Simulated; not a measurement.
**Notes on CuSe₂O₅**

```yaml
crystal:
  lattice:
    - [0.02644, 4.80990, 0.00180]
    - [5.97722, -2.37132, -0.02667]
    - [2.92057, 0.01348, -7.24391]
  atoms:
    - { symbol: Se, position: [0.19534, 0.27972, 0.16626] }
    - { symbol: Se, position: [0.95859, 0.73759, 0.32915] }
    - { symbol: Se, position: [0.80248, 0.70424, 0.85384] }
    - { symbol: Se, position: [0.06346, 0.27236, 0.67337] }
    - { symbol: Cu, position: [0.50484, 0.99123, 0.48045] }
    - { symbol: Cu, position: [0.49699, 0.99404, 0.99584] }
    - { symbol: O, position: [0.89136, 0.00529, 0.23896] }
    - { symbol: O, position: [0.11732, 0.98801, 0.76661] }
    - { symbol: O, position: [0.39246, 0.24268, 0.33779] }
    - { symbol: O, position: [0.16841, 0.75618, 0.16616] }
    - { symbol: O, position: [0.64014, 0.75065, 0.65307] }
    - { symbol: O, position: [0.83188, 0.23951, 0.84200] }
    - { symbol: O, position: [0.42965, 0.24715, 0.01148] }
    - { symbol: O, position: [0.15685, 0.75049, 0.49546] }
    - { symbol: O, position: [0.61636, 0.73697, 0.00011] }
    - { symbol: O, position: [0.86011, 0.25897, 0.51252] }
```

Level: PBE, no spin polarisation; 420 eV; 4×3×3 (shifted by 0.5, 0.5, 0.5 steps) mesh; fermi-dirac occupations (width 0.1 eV); the program, fixed geometry.

**Question.** Where is the largest force?

**Answer.** The largest is on Se2: 6.91 eV/Å, components (-3.47, -4.89, -3.44). It makes 134° with the line to a nearest neighbour, O10 at 1.57 Å.

**Question.** Is it stable against the elements?

**Answer.** -0.50 eV an atom against the elements' usual phases (free molecules for gases, crystals otherwise, with no correction for O₂ or N₂), so it is bound against them; other compounds may still compete. Relaxing would lower it.

**Question.** Metal or insulator?

**Answer.** It is a metal on this mesh, though the bands barely overlap, with about 4.5 states/eV a cell as the mean within 0.25 eV of the Fermi level, mostly Cu d (48 %) and O p (34 %).

**Question.** Describe some of the short contacts.

**Answer.** Se–O at 1.57 Å: least valence density 1.94 e/Å³ and ELF 0.73 there. Cu–O at 1.79 Å: least valence density 0.95 e/Å³ and ELF 0.22 there. Both are smooth PAW fields, read partly inside the augmentation spheres.

**Question.** What does the stress say?

**Answer.** The pressure is 20.5 GPa (compression positive), so with the atoms held at these fractions the cell would first expand; the forces are large, so a full relaxation may end otherwise. The principal stresses 14.4, 20.8, 26.4 GPa differ, so its shape would change too.

Origin: a strained cell with displaced atoms, so it need not be a known compound. Caveats: many states at the Fermi level without spin polarisation, so a magnetic state may lie lower; the k mesh is coarse if the cell is a metal; atoms or cell far from equilibrium.

Timing: the run behind this (16 atoms in its input) took 69 s of wall time on 2 threads (processor not recorded). Launch command: `dft run input.yaml --threads 2 --pin off --max-ram 2560MiB --backend cpu --events-out ev --progress --plain --runs-dir out`. The program was a development build.
